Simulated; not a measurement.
Here is the system:

Co$_{2}$SiB$_{2}$:
```yaml
crystal:
  lattice:
    - [1.48629, -5.18063, 0.00000]
    - [1.48629, 5.18063, 0.00000]
    - [0.00000, 0.00000, 2.72275]
  atoms:
    - { symbol: Si, position: [0.00000, 0.00000, 0.00000] }
    - { symbol: Co, position: [0.36428, 0.63572, 0.50000] }
    - { symbol: Co, position: [0.63572, 0.36428, 0.50000] }
    - { symbol: B, position: [0.20588, 0.79412, 0.00000] }
    - { symbol: B, position: [0.79412, 0.20588, 0.00000] }
```

This is the r²SCAN-relaxed structure.

Q: All from r²SCAN in a plane-wave PAW code, unless another level is named. Estimate the electronic character.

A: metallic (no gap).

Q: And the formation energy from the elements (no fitted shifts)?

A: -0.067 eV/atom.

Q: What about the density of states at the Fermi level?

A: 0.41 states/eV per atom (mean over ±0.08 eV).

Space group Cmmm. The start of the workflow was typed in or built on a structure type; neither database checked (COD, Materials Project) lists it. Whether it is the stable phase at ambient conditions was not checked. Symmetry was held in the r²SCAN relaxation; whether a distortion lowers the energy is not shown. The workflow began spin-polarised and lost its moments. The references are the lowest solids computed at this level, not always the standard phases.

Potentials: the later of the program's two PAW sets.
